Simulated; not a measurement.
Task: Free-standing sheets of C2N, holey C2N-type layer and CrSnS3, CrSiTe3-type layer are relaxed with DFT-PBE with PAW potentials. Aligned at the vacuum level, what band offsets and what type of junction result?

Result: C2N: VBM -6.10, CBM -4.39 eV; CrSnS3: VBM -5.04, CBM -4.82 eV. Valence offset 1.06 eV (CrSnS3 higher), conduction offset 0.43 eV (CrSnS3 lower): type I (straddling).

Mismatch of the primitive lattice constants: 8.321 against 6.272 Å, 32.7 %.

Natural alignment of Kohn–Sham levels: no interface dipole, strain or quasiparticle shift.

Spin orders computed, not proven ground states: CrSnS3, CrSiTe3-type layer ferromagnetic. All cells were relaxed under the symmetry of their starts (and spin orders); stability against distortions was not tested throughout. Spin–orbit coupling is left out wherever it is not named. Constructed layers (a layer type filled with these elements): CrSnS3, CrSiTe3-type layer.

Potentials: the later of the program's two PAW sets.

Edges and masses are those of Kohn–Sham bands, whose gap is no quasiparticle gap.
